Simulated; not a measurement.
Bi$_{2}$Mo (C2/m), relaxed with PBEsol (plane waves, PAW): a = 10.6247 Å, b = 3.6765 Å, c = 8.3324 Å, α = 90.00°, β = 119.81°, γ = 90.00°.

| Item | Value |
|---|---|
| ΔH_f (eV/atom) | 0.32 |

The same phase is relaxed and computed with r²SCAN in the same code. What are the cell and these values now?

a = 10.7398 Å, b = 3.7238 Å, c = 8.4217 Å, α = 90.00°, β = 119.96°, γ = 90.00°.

* **ΔH_f (eV/atom)**: 0.39

Typed or built starts, not in the databases checked: Bi2Mo, C2/m (Mo on 4i, Bi on 4i, Bi on 4i). All cells were relaxed under the symmetry of their starts (and spin orders); stability against distortions was not tested throughout. Named crystals with no word on spin ran without spin polarisation. Spin–orbit coupling is left out wherever it is not named.

Potentials: the earlier of the program's two PAW sets. The files were generated under PBE; for other functionals the program regenerates the frozen cores, and for LDA and PBEsol the local potential too.

The program is a plane-wave DFT code.

Formation energies count from the lowest solids of the elements computed at the same level, not from gases.
